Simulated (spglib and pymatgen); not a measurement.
Space group Pnma (No. 62); a = 5.8035 Å, b = 8.1023 Å, c = 5.6851 Å, α = β = γ = 90.00°

| atom | site | symmetry | x | y | z |
|---|---|---|---|---|---|
| La | 4c | .m. | 0.4554 | 0.2500 | 0.4885 |
| Sc | 4b | -1 | 0.0000 | 0.0000 | 0.5000 |
| O | 4c | .m. | 0.0338 | 0.2500 | 0.6005 |
| O | 8d | 1 | 0.2037 | 0.0535 | 0.2036 |

Q: Decompose the zone-centre vibrations into irreducible representations and say which are IR or Raman active.

A: Point group mmm, 20 atoms in the primitive cell, 60 modes. Γ = 7Ag + 5B1g + 7B2g + 5B3g + 8Au + 10B1u + 8B2u + 10B3u. Acoustic: B1u + B2u + B3u. IR active: 9B1u + 7B2u + 9B3u. Raman active: 7Ag + 5B1g + 7B2g + 5B3g. Silent: 8Au. (Labels as in phonopy's character tables, standard setting.)

Coordinates from mp-31116 of the Materials Project (computed, not measured). Worked out with spglib and pymatgen to 0.01 Å.
